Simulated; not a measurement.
TiS$_{2}$ (CdI2 type)

```
TiS2
1.0
    3.40999     0.00000     0.00000
   -1.70499     2.95314     0.00000
    0.00000     0.00000     5.74065
Ti S
1 2
Direct
  0.00000   0.00000   0.00000
  0.33333   0.66667   0.24492
  0.66667   0.33333   0.75508
```

E(V) scan at fixed shape, V₀ the volume above. The atoms relax within the cell's symmetry.

Computed with r2SCAN+rVV10 (plane waves to 500 eV, PAW, scalar-relativistic). k mesh 16×16×8 (Γ-centred), Fermi-Dirac smearing 0.05 eV. The energy includes the smearing's −TS. Compression counts positive. With the shape held, the modulus is that of even scaling; a crystal free to change shape is softer. The relaxation of TiS2 began in C2/m and ended in this group. TiS2 is run without spin polarisation. TiS2 was relaxed with its symmetry unable to fall. ΔE is measured from the relaxed starting cell. The last digit holds for this mesh only.

```tsv
V (Å³/atom)	ΔE (meV/atom)
16.187	103.0
16.803	62.1
17.420	33.0
18.036	13.8
18.653	3.3
19.270	0.0
19.886	3.0
20.503	11.2
21.120	24.0
21.736	40.5
22.353	withheld
```

Fit a third-order Birch-Murnaghan form (E₀, V₀, B₀, B₀′ free) to the given rows and predict ΔE at V = 22.353.

Least squares on the 10 given rows: ΔE = E₀ + (9V₀B₀/16)·y²·[2 + (B₀′ − 4)y], y = (V₀/V)^(2/3) − 1, with V₀ = 19.270 Å³/atom, B₀ = 50.23 GPa (160.2 GPa = 1 eV/Å³; the term in eV is multiplied by 1000), B₀′ = 3.95, E₀ = 0.04 meV/atom; root-mean-square residual 0.05 meV/atom. At 22.353 the fit gives 60.5 meV/atom; the calculation gives 60.3 meV/atom, so the extrapolation is off by 0.2 (+0.3 %). For the pressure the fit gives -5.6 GPa against the computed -5.5 GPa.

(A scan under strain: stresses follow from slopes of the energy per volume, elastic moduli from its curvatures.)
